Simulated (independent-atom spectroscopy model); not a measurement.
Simulated ion backscattering from a thin film (Rutherford cross sections with L'Ecuyer screening, mean atomic weights, no energy loss or resonances); ideal resolution, and atoms about as light as the ion give no peak. Conditions: 2.3 MeV ⁴He ions, scattering angle 150°.

Question: Which composition gives this spectrum?

| energy (keV) | relative intensity |
| --- | --- |
| 1782 | 85.5 |
| 2069 | 100.0 |

In this model the signal per atom, relative to the largest, is 0.225 for the peak at 1782, 1.00 for the peak at 2069.

A. Pr₇Ni₃
B. Pr₅Ni₁₉
C. Pr₃Ni
D. PrNi₅

Answer: B. Assignments: 1782 Ni, 2069 Pr. Intensity over signal per atom gives Ni 85.5/0.225 ≈ 380, Pr 100.0/1.00 ≈ 100, in the ratio 19 : 5.
